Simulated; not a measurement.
ZrAg:
```xyz
2
Lattice="0.0000 2.7922 2.7922 2.7922 0.0000 2.7922 2.7922 2.7922 0.0000" Properties=species:S:1:pos:R:3 pbc="T T T"
Ag     0.0000     0.0000     0.0000
Zr     2.7922     2.7922     2.7922
```

Relaxed with PBEsol. Special points in fractions of this cell's reciprocal vectors: Γ (0.000, 0.000, 0.000); X (0.500, 0.000, 0.500); U (0.625, 0.250, 0.625); K (0.375, 0.375, 0.750); L (0.500, 0.500, 0.500); W (0.500, 0.250, 0.750).

Question: List the band energies nearest the Fermi level at these points for plane-wave PAW PBEsol.

Answer: In eV from the Fermi level; about four levels below and three above (degenerate sets whole), none deeper than 8.9 eV; points with the same levels are listed once.

```json
[
 {"k": "Γ", "below": "-6.04 -6.04 -5.68 -5.68 -5.68", "above": "1.45 1.45 1.45"},
 {"k": "X", "below": "-4.91 -4.91 -3.58 -0.62", "above": "0.57 2.58 2.58"},
 {"k": "U", "below": "-4.99 -3.09 -0.62 -0.48", "above": "1.01 2.26 2.61"},
 {"k": "L", "below": "-3.11 -1.93 -0.42 -0.42", "above": "2.06 2.06 3.28"},
 {"k": "W", "below": "-2.87 -0.35 -0.35 -0.12", "above": "2.57 3.50 3.50"}
]
```

Space group Fm-3m (rock salt). The start of the workflow was typed in or built on a structure type; neither database checked (COD, Materials Project) lists it. COD files the formula under space group No. 129, so this cell is another polymorph or a model. Whether it is the stable phase at ambient conditions was not checked. The PBEsol relaxation kept the symmetry of its start. At this level the phase is mechanically unstable. The run is not spin-polarised. Its formation energy is positive at this level, so the cell may be metastable or incomplete. Spin–orbit coupling is left out wherever it is not named.

Potentials: the earlier of the program's two PAW sets. The files were generated under PBE; for other functionals the program regenerates the frozen cores, and for LDA and PBEsol the local potential too.
